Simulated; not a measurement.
# NaLiGa2Si4O12: Field gradients at the nuclei

The cell is a computed structure from the Materials Project (it need not be an observed phase), taken as it stands.

```
Na Li Ga Si O
1.0
     4.85143   -4.36985    0.00000
     4.85143    4.36985    0.00000
    -1.76046    0.00000    5.04352
Na Li Ga Si O
1 1 2 4 12
Direct
  0.29401 0.70599 0.00000
  0.72271 0.27729 0.50000
  0.09803 0.90197 0.50000
  0.89885 0.10115 0.00000
  0.20205 0.38348 0.49521
  0.61652 0.79795 0.50479
  0.79653 0.61527 0.00239
  0.38473 0.20347 0.99761
  0.02726 0.19708 0.38988
  0.80292 0.97274 0.61013
  0.96374 0.80807 0.11155
  0.19193 0.03626 0.88845
  0.35282 0.35736 0.28265
  0.64264 0.64718 0.71735
  0.65088 0.64151 0.22140
  0.35849 0.34912 0.77860
  0.09959 0.62027 0.55454
  0.37973 0.90041 0.44546
  0.89325 0.37669 0.92693
  0.62331 0.10675 0.07307
```

Sites (sets of like atoms) are named by element and the number of their first atom in this list.

Level of theory: DFT, r2SCAN, plane waves and PAW, scalar-relativistic, 500 eV cutoff, Γ-centred 4×4×4 k-points, Fermi–Dirac smearing 0.02 eV.

C_Q = eQV_zz/h, which is 24.18 MHz for Q = 1 b and V_zz = 10²¹ V/m²; η = (V_xx − V_yy)/V_zz.

²³Na: I = 3/2, Q = 104.0 mb; ⁶Li: I = 1, Q = -0.8080 mb; 69Ga: I = 3/2, Q = 171.0 mb; O-17: I = 5/2, Q = -25.58 mb. Q values from Pyykkö, Mol. Phys. 116, 1328 (2018).

Problem. What field gradients does the calculation give at each kind of site?

Solution. 

| site | atoms (order as listed) | first shell | V_zz (10²¹ V/m²) | η | C_Q (MHz) |
| --- | --- | --- | --- | --- | --- |
| Na | 1 | 6 O at 2.36–2.39 Å | 1.48 | 0.05 | 3.73 |
| Li | 2 | 6 O at 2.19–2.47 Å | 0.11 | 0.65 | -0.002 |
| Ga3 | 3 | 6 O at 1.93–2.12 Å | -1.00 | 0.60 | -4.12 |
| Ga4 | 4 | 6 O at 1.93–2.11 Å | -1.14 | 0.74 | -4.73 |
| Si5 | 5, 6 | 4 O at 1.61–1.66 Å | -2.53 | 0.25 | – |
| Si7 | 7, 8 | 4 O at 1.61–1.65 Å | -3.01 | 0.28 | – |
| O9 | 9, 10 | 1 Si at 1.66 Å, 2 Ga at 2.01–2.12 Å, 1 Li at 2.19 Å | -5.82 | 0.70 | 3.60 |
| O11 | 11, 12 | 1 Si at 1.65 Å, 2 Ga at 2.01–2.11 Å; also 1 Na at 2.36 Å | -6.97 | 0.63 | 4.31 |
| O13 | 13, 14 | 2 Si at 1.64–1.65 Å, angle 140°; also 1 Li at 2.47 Å, 1 Na at 2.97 Å | 8.69 | 0.19 | -5.37 |
| O15 | 15, 16 | 2 Si at 1.65–1.66 Å, angle 141°; also 1 Na at 2.39 Å, 1 Li at 3.04 Å | 9.18 | 0.12 | -5.68 |
| O17 | 17, 18 | 1 Si at 1.61 Å, 1 Ga at 1.93 Å, angle 145°; also 1 Na at 2.37 Å | 8.68 | 0.10 | -5.37 |
| O19 | 19, 20 | 1 Si at 1.61 Å, 1 Ga at 1.93 Å, angle 142°; also 1 Li at 2.25 Å | 8.07 | 0.16 | -4.99 |

At O13, O15, O17 and O19 V_zz runs parallel to the line that joins its two neighbours (within 5°) in each case. At O11 V_zz stands upright on the plane through its three neighbours (within 3°).

Si has no stable isotope with a ground-state quadrupole moment in the table, so no C_Q is given.

At this cell the r2SCAN pressure is -6 GPa, so with r2SCAN the cell would shrink if it were relaxed. The entry's cell may itself be off. The largest force is 0.4 eV/Å, so the atoms aren't at the calculated equilibrium and relaxing them would move these values. With these PAW files V_zz is typically within 2 to 3 % of all-electron values, but misses above 10 % occur on Li.

The run took 2.1 min of wall time (2.1 min of CPU time) and 0.97 GiB at its peak, on 1 thread of Arm Neoverse V1 (aarch64; 8 cores open to the job, memory cap 2.5 GiB, no GPU), a shared host with a load of 1.0 a core.
